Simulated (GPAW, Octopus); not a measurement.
Given: the input of a run of GPAW 26.7.0 (ASE script) on MgO2. The cell comes from a database or a generator and needn't be the stable form of this composition.

The input run.py:

```python
from ase import Atoms
from ase.dft.bandgap import bandgap
from ase.io import write
from ase.units import GPa
from gpaw import GPAW, PW, setup_paths

setup_paths.insert(0, '.')

atoms = Atoms(['Mg', 'O', 'O'],
              cell=[[1.604761016, 0.9265092046, 3.4939788749],
                    [-1.604761016, 0.9265092046, 3.4939788749],
                    [0.0, -1.8530184092, 3.4939788749]],
              scaled_positions=[[0.0, 0.0, 0.0],
                                [0.571214, 0.571214, 0.571214],
                                [0.428786, 0.428786, 0.428786]],
              pbc=True)

calc = GPAW(mode=PW(800),
            xc='PBEsol',
            kpts={'size': (10, 10, 10), 'gamma': True},
            occupations={'name': 'fermi-dirac', 'width': 0.05},
            nbands=21,
            convergence={'density': 1e-05, 'energy': 1e-05},
            maxiter=150,
            txt='gpaw.txt')
atoms.calc = calc
energy = atoms.get_potential_energy()
forces = atoms.get_forces()
stress = atoms.get_stress()
calc.write('gs.gpw')
write('result.traj', atoms)
print(f'Energy: {energy:.6f} eV')
print('Forces (eV/A):')
print(forces.round(4))
print('Stress (GPa):', (stress / GPa).round(3))
print('Fermi level:', round(calc.get_fermi_level(), 4), 'eV')
print(f'Gap: {bandgap(calc)[0]:.4f} eV, direct: {bandgap(calc, direct=True)[0]:.4f} eV')
```

Potentials or basis: PAW data sets generated in the run's folder for this functional, pw.

Run with:

```bash
$ gpaw-setup -f PBEsol Mg O
$ OMP_NUM_THREADS=1 python run.py
```

Problem. Translate it to Octopus 16.4. Potentials or basis there: pseudodojo_pbesol (PseudoDojo 0.4, PBEsol).

Solution. As run (cutoffs and basis follow the program's own potentials, and thresholds, step limits or extra output files can differ):

The input inp:

```
CalculationMode = gs
UnitsOutput = eV_Angstrom
PeriodicDimensions = 3
ExperimentalFeatures = yes
PseudopotentialSet = pseudodojo_pbesol
%LatticeParameters
 1*angstrom | 1*angstrom | 1*angstrom
%
%LatticeVectors
 1.604761016 | 0.9265092046 | 3.4939788749
 -1.604761016 | 0.9265092046 | 3.4939788749
 0 | -1.8530184092 | 3.4939788749
%
%ReducedCoordinates
 "Mg" | 0 | 0 | 0
 "O" | 0.571214 | 0.571214 | 0.571214
 "O" | 0.428786 | 0.428786 | 0.428786
%
%Spacing
 0.13183140*angstrom | 0.13183140*angstrom | 0.13183140*angstrom
%
DerivativesOrder = 8
%KPointsGrid
 10 | 10 | 10
%
KPointsUseSymmetries = yes
XCFunctional = gga_x_pbe_sol + gga_c_pbe_sol
SmearingFunction = fermi_dirac
Smearing = 0.05*eV
ExtraStates = 7
Eigensolver = chebyshev_filter
ConvRelDens = 3e-7
MaximumIter = 120
```

Potentials or basis: pseudodojo_pbesol (PseudoDojo 0.4, PBEsol).

Command:

```bash
$ OMP_NUM_THREADS=1 octopus > out.log
```

Both were run:

|  | GPAW | Octopus |
| --- | --- | --- |
| Largest force | 0.326 eV/Å | 0.279 eV/Å |

Wall times with 3 atoms in the input: PBEsol single point in GPAW, 82 s on one thread of Arm Neoverse V2. Time covers all that its run computed. The hosts were shared, so times are rough.
